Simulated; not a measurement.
Polymorphs of PbI2, each relaxed with the unnamed program at the PBE level (PAW):

A: P6_3mc, a = b = 4.674 Å, c = 15.716 Å, α = β = 90.00°, γ = 120.00°

B: anatase (I4_1/amd), a = b = 6.493 Å, c = 14.158 Å, α = β = γ = 90.00°

C: P6_3/mmc, a = b = 4.511 Å, c = 16.525 Å, α = β = 90.00°, γ = 120.00°

D: fluorite (Fm-3m), a = 7.966 Å, b = 7.966 Å, c = 7.966 Å, α = 90.00°, β = 90.00°, γ = 90.00°

Q: Put the candidates in order of energy per atom at 0 K, lowest first, for PBE.

A: A (+0 meV/atom), B (+52 meV/atom), C (+78 meV/atom), D (+122 meV/atom)

Q: Give each one's gap.

A: A 2.45 eV; B 2.03 eV; C 2.56 eV; D 1.68 eV.

Constructed cells (a structure type filled with these elements, in neither database checked): B; C; D. Not the usual ambient phase: A; B; C; D. Relaxed far from the usual cell of the phase: A. Weakly bound layers, chains or molecules computed without a dispersion correction, so cells and soft constants are ill determined: A; C. All cells were relaxed under the symmetry of their starts (and spin orders); stability against distortions was not tested throughout. Spin–orbit coupling is left out wherever it is not named.

Energies hold the estimated change up to a 700 eV cutoff; steps of a few meV lie near the error of the meshes.

Potentials: the later of the program's two PAW sets.
